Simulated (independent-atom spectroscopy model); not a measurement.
## WO₃: microprobe k-ratios

Material: WO₃, density 7.16 g/cm³ (nominal value). k-ratios are calculated against notional pure-element standards by Monte Carlo with 8000 tracks; absorption is included, secondary fluorescence is not, and H to Be give no line. Absorption of lines under 1 keV comes from tables that are poor there, so their k-ratios are uncertain by tens of per cent; lines near an edge of the matrix are ill-defined too.

Beam 15 keV at normal incidence, take-off angle 52.5°.

```
line  mass share (%)  k-ratio  k / mass fraction  escaping fraction  mean depth (nm)
W Mα            79.3    0.715               0.90               0.79              250
O Kα            20.7    0.112               0.54               0.29              270
```

Run: 0.53 s of CPU time on 1 thread of Intel(R) Xeon(R) Processor @ 2.60GHz (shared host), peak memory 0.87 GiB. The time includes the standards where they had not yet been cached.
